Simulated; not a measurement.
WS2:
```
CELL_PARAMETERS angstrom
      3.12713     0.00000     0.00000
     -1.56356     2.70817     0.00000
      0.00000     0.00000    12.15764
ATOMIC_POSITIONS crystal
  W  0.33333 0.66667 0.25000
  W  0.66667 0.33333 0.75000
  S  0.33333 0.66667 0.62152
  S  0.66667 0.33333 0.37848
  S  0.66667 0.33333 0.12152
  S  0.33333 0.66667 0.87848
```

Tensor components refer to the Cartesian frame of this cell.

Task: Give the high-frequency dielectric tensor and the Born effective charge tensors of the independent atoms from DFPT, DFT-LDA with PAW potentials.

Result: 
ε∞:
```
14.1  0.00  0.00
0.00  14.1  0.00
0.00  0.00  6.78
```
Z* of atom 1 (W), rows: field, columns: displacement, in e:
```
-0.71   0.00   0.00
 0.00  -0.71   0.00
 0.00   0.00  -0.60
```
Z* of atom 3 (S), rows: field, columns: displacement, in e:
```
0.36  0.00  0.00
0.00  0.36  0.00
0.00  0.00  0.30
```

Space group P6_3/mmc. The LDA relaxation kept the symmetry of its start; phonons on a q-mesh show no instability. The run is not spin-polarised. A crystal of weakly bound layers computed without a dispersion correction: the cell and the soft elastic constants depend strongly on that. Scalar-relativistic: spin–orbit coupling is off unless named, which matters more the heavier the elements.

Potentials: the earlier of the program's two PAW sets. The files were generated under PBE; for other functionals the program regenerates the frozen cores, and for LDA and PBEsol the local potential too.
